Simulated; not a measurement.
## Computed properties of Cr3GeN

Cr$_{3}$GeN:
```
Cr3GeN
1.0
    3.77308     0.00000     0.00000
    0.00000     3.77308     0.00000
    0.00000     0.00000     3.77308
Ge N Cr
1 1 3
Cartesian
  0.00000   0.00000   0.00000
  1.88654   1.88654   1.88654
  0.00000   1.88654   1.88654
  1.88654   1.88654   0.00000
  1.88654   0.00000   1.88654
```

Space group Pm-3m (No. 221), anti-perovskite; conventional cell a = 3.7731 Å, b = 3.7731 Å, c = 3.7731 Å, α = 90.00°, β = 90.00°, γ = 90.00°.

Method: the unnamed program at the PBEsol level (PAW). Structure relaxed to zero pressure with the same functional. Other levels are named where they apply.

### Cell and energy

```yaml
volume_per_atom: 10.74 Å³
density: 7.50 g/cm³
Formation energy from the elements (no fitted shifts): -0.32 eV/atom
```

### Electronic structure

```yaml
electronic_character: metallic (no gap)
Density of states at the Fermi level: 0.85 states/eV per atom (mean over ±0.08 eV)
Gap with spin–orbit coupling: none (metallic)
```

### Magnetism

```yaml
magnetic_order: non-magnetic (starting moments vanished)
```

### Mechanics

```yaml
Bulk modulus (Birch–Murnaghan fit): 266 GPa
Pressure derivative B′: 4.4
Elastic constants (relaxed ions, GPa): C11 = 542, C12 = 129, C44 = 74.6
mechanical_stability: stable (all eigenvalues of C positive)
hill_bulk_and_shear_moduli: 266 and 114 GPa
Young's modulus: 299 GPa
Poisson's ratio: 0.31
debye_temperature_from_the_elastic_constants: 588 K
```

### Phonons

```yaml
highest_zone_centre_frequency: 650 cm⁻¹
zone_centre_stability: unstable, softest mode 124i cm⁻¹
```

A made-up cell: these elements were put on the sites of a structure type; neither database checked (COD, Materials Project) lists it. COD files the formula under space group No. 113. Its standing as an ambient phase is unchecked. The cell was relaxed with PBEsol under the symmetry of its start. The workflow began spin-polarised and lost its moments. As this level gives no gap, shear constants depend on the k-mesh and smearing (Fermi–Dirac, 0.1 eV here). As this level gives no gap, phonon frequencies hold no LO–TO term and depend on the k-mesh and smearing (Fermi–Dirac, 0.1 eV here). On the denser mesh and wider smearing of the elastic run this cell carries a stress of 0.4 GPa. The references are the lowest solids computed at this level, not always the standard phases (solids in place of the gases). Spin–orbit coupling is left out wherever it is not named.

Potentials: the earlier of the program's two PAW sets. The files were generated under PBE; for other functionals the program regenerates the frozen cores, and for LDA and PBEsol the local potential too.
